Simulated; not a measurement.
Ce (fcc (Cu type), at some volumes slightly distorted) at seven volumes, DFT-r²SCAN with PAW potentials, shape and atoms relaxed at each. One row is withheld.

```csv
V (Å³/atom),P (GPa)
23.008,5.22
23.767,?
24.525,1.49
25.284,0.08
26.042,-1.11
26.801,-2.12
27.559,-2.99
```

**Question.** Fit the shown pressures and predict the withheld one.

**Answer.** P = (3/2)B₀(x^(7/2) − x^(5/2))[1 + (3/4)(B′ − 4)(x − 1)] with x = (V₀/V)^(2/3). Least squares on the six rows gives V₀ = 25.330 Å³/atom, B₀ = 43.1 GPa, B′ = 4.76. At V = 23.767, x = 1.0434 and P = 3.20 GPa. The run itself gave 3.18 GPa.

The cell at 25.284 Å³/atom lies within 0.08 Å of space group Fm-3m (fcc (Cu type)), so the lower symmetry may be a remainder of the relaxation. The cell keeps a stress of up to 0.3 GPa. The cell was relaxed with r²SCAN under the symmetry of its start. The runs are not spin-polarised, so they describe a non-magnetic state, as in α-Ce. A state with a local 4f moment, as in γ-Ce, was not tried and may lie lower, above all at the larger volumes. The 4f shell is in the valence. No Hubbard U is applied. Spin–orbit coupling is left out wherever it is not named.

Potentials: the later of the program's two PAW sets.
